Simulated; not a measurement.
Q: Each is relaxed and computed with DFT-PBE with PAW potentials. Which is the only one with a gap?
A) FeBiO3, Ima2 (Bi on 4b, Fe on 4a, O on 8c, O on 4b)
B) BiB, P4/nmm (B on 2c, Bi on 2a)
C) FeGe, I4_1md (Fe on 4a, Ge on 4a)
D) Fe2Ge, P4/nmm (Fe on 2a, Fe on 2c, Ge on 2c)

A: A, FeBiO3, Ima2 (Bi on 4b, Fe on 4a, O on 8c, O on 4b). FeBiO3: gap 1.05 eV (indirect); Fe2Ge: metal; BiB: metal; FeGe: metal. Spin orders computed, not proven ground states: FeBiO3, Ima2 (Bi on 4b, Fe on 4a, O on 8c, O on 4b) antiferromagnetic; Fe2Ge, P4/nmm (Fe on 2a, Fe on 2c, Ge on 2c) ferromagnetic; FeGe, I4_1md (Fe on 4a, Ge on 4a) antiferromagnetic. Constructed cells (a structure type filled with these elements, in neither database checked): Fe2Ge, P4/nmm (Fe on 2a, Fe on 2c, Ge on 2c); BiB, P4/nmm (B on 2c, Bi on 2a); FeGe, I4_1md (Fe on 4a, Ge on 4a). Typed or built starts, not in the databases checked: FeBiO3, Ima2 (Bi on 4b, Fe on 4a, O on 8c, O on 4b). Not the usual ambient phase: FeBiO3, Ima2 (Bi on 4b, Fe on 4a, O on 8c, O on 4b). All cells were relaxed under the symmetry of their starts (and spin orders); stability against distortions was not tested throughout. No Hubbard U is applied. Spin–orbit coupling is left out wherever it is not named.

Potentials: the later of the program's two PAW sets.
